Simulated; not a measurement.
# How far is this AlIn3N4 from the hull?

Level of theory: DFT PBE, scalar-relativistic, plane waves, PAW. All cells share a 420 eV cutoff and Γ-centred k meshes spaced at most about 0.3 Å⁻¹ (2π included). No spin polarisation.

Energies over the elements count from the elements' standard structures at the same level (N₂ as a molecule), with no fitted energy shifts.

Temperature and zero-point effects are left out.

The competitors are the elements and 5 reference phases of this chemical system (from databases or known types: Al2InN3, AlIn2N3, AlInN2, AlN, InN), relaxed at the same level; other known phases may be missing.

The candidate was reached from: Al and In ordered on rock salt sites.

```yaml
crystal:
  lattice:
    - [4.58806, 0.00000, 0.00000]
    - [0.00000, 4.58806, 0.00000]
    - [0.00000, 0.00000, 4.58806]
  atoms:
    - { symbol: Al, position: [0.00000, 0.00000, 0.00000] }
    - { symbol: In, position: [0.00000, 0.50000, 0.50000] }
    - { symbol: In, position: [0.50000, 0.50000, 0.00000] }
    - { symbol: In, position: [0.50000, 0.00000, 0.50000] }
    - { symbol: N, position: [0.50000, 0.00000, 0.00000] }
    - { symbol: N, position: [0.00000, 0.00000, 0.50000] }
    - { symbol: N, position: [0.50000, 0.50000, 0.50000] }
    - { symbol: N, position: [0.00000, 0.50000, 0.00000] }
```

The lowest competing mixture at this composition:

```
 phase       space group   source  share of atoms  ΔE_f (eV/atom)
    In                 -  element          0.3750         -0.0017
N₂ gas                 -  element          0.3750           0.000
   AlN  P6_3mc (No. 186)      COD          0.2500          -1.368
```

The lowest database cell of In (-0.0017) lies slightly below the reference, hence the non-zero entry.

Question: What are the hull's energy here, the candidate's formation energy and its margin?

Answer: The hull lies at -0.343 eV/atom, the weighted sum of the last column. The candidate has 0.142 eV/atom, which is 0.48 eV/atom above it (0.49 eV/atom from unrounded values). The candidate matches no cell in the subsets of the Crystallography Open Database and the Materials Project at hand. Such a cell could exist only far from equilibrium.
